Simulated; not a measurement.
SnTe (zinc blende, space group No. 216) at seven volumes, HSE06 (plane waves, PAW), scaled uniformly. One row is withheld.

```
V (Å³/atom)  P (GPa)
-----------  -------
42.062          3.03
43.448          1.86
44.835             ?
46.222         -0.01
47.608         -0.75
48.995         -1.40
50.382         -1.95
```

**Question.** Fit the shown pressures and predict the withheld one.

**Answer.** P = (3/2)B₀(x^(7/2) − x^(5/2))[1 + (3/4)(B′ − 4)(x − 1)] with x = (V₀/V)^(2/3). Least squares on the six rows gives V₀ = 46.206 Å³/atom, B₀ = 26.8 GPa, B′ = 3.96. At V = 44.835, x = 1.0203 and P = 0.86 GPa. The run itself gave 0.86 GPa.

Space group F-43m (zinc blende). A made-up cell: these elements were put on the sites of a structure type; the Crystallography Open Database copy checked does not list it. It is not the phase usual at ambient conditions (space group No. 225). Symmetry was held in the HSE06 relaxation; its stability against distortions is not shown here. Scalar-relativistic: spin–orbit coupling is off unless named, which matters more the heavier the elements.

Potentials: the later of the program's two PAW sets.
